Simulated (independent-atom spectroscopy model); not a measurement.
**SrCuO₃: electron backscattering and penetration**

Material: SrCuO₃, density 5.561 g/cm³ (from a DFT-relaxed cell). Monte Carlo simulation with 6000 electron tracks, free-atom Dirac elastic cross sections and the Joy-Luo stopping power; no straggling, secondaries or channelling.

Input settings:

```yaml
task: "sem"
elements: ["Sr", "Cu", "O"]
counts: [1, 1, 3]
density: 5.561   # g/cm^3
beam_energy: [2, 7, 20]   # keV
tilt: 45   # deg
```

Beam tilt 45° from the normal.

```tsv
beam (keV)	backscatter coefficient	mean exit energy / beam energy	depth holding 99 % of tracks (nm)	median deposition depth (nm)	radius holding 90 % of exits (nm)
2	0.36	0.69	39	11	23
7	0.38	0.72	270	76	170
20	0.39	0.72	1600	440	960
```

Run: 0.79 s of CPU time on 1 thread of Intel(R) Xeon(R) Processor @ 2.60GHz (shared host), peak memory 0.87 GiB.
